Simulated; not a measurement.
CuI:
```
CELL_PARAMETERS angstrom
      4.25890     0.00000     0.00000
      0.00000     8.51776     0.00000
     -4.25851     0.00000     6.02215
ATOMIC_POSITIONS crystal
  Cu 0.80545 0.37457 0.26771
  Cu 0.80545 0.62543 0.76771
  Cu 0.80378 0.87527 0.26874
  Cu 0.80378 0.12473 0.76874
  I  0.05503 0.37517 0.01795
  I  0.05503 0.62483 0.51795
  I  0.05445 0.87489 0.01851
  I  0.05445 0.12511 0.51851
```

Relaxed with r²SCAN. Special points in fractions of this cell's reciprocal vectors: Γ (0.000, 0.000, 0.000); Z (0.000, 0.500, 0.000); D (0.000, 0.500, 0.500); B (0.000, 0.000, 0.500); A (-0.500, 0.000, 0.500); E (-0.500, 0.500, 0.500); C2 (-0.500, 0.500, 0.000); Y2 (-0.500, 0.000, 0.000).

**Question.** List the band energies nearest the valence-band maximum at these points for plane-wave PAW r²SCAN.

**Answer.** In eV from the valence-band maximum; about four levels below and three above (degenerate sets whole), none deeper than 8.9 eV; points with the same levels are listed once.

```tsv
k	below	above
Γ	-0.71 -0.71 0.00 0.00 0.00	1.67 2.90 3.17
Z	-0.63 -0.62 -0.18 -0.17	2.99 2.99 3.36 3.36
D	-0.77 -0.77 -0.76 -0.76	3.24 3.24 3.25 3.25
B	-0.74 -0.74 -0.74 -0.74	2.56 2.56 3.55 3.55
A	-1.43 -1.43 -0.71 -0.71	2.90 2.90 3.17 3.17
E	-1.21 -1.21 -1.21 -1.21	3.79 3.79 3.80 3.80
C2	-1.05 -1.05 -1.05 -1.04	3.92 3.93 3.93 3.93
Y2	-0.74 -0.74 -0.74 -0.74	2.56 2.57 4.87 4.87
```

Space group Pc (nearly zinc blende). The cell lies within 0.08 Å of space group F-43m (zinc blende), so the lower symmetry may be a remainder of the relaxation. The r²SCAN relaxation kept the symmetry of its start. The run is not spin-polarised. Spin–orbit coupling is left out wherever it is not named.

Potentials: the later of the program's two PAW sets.
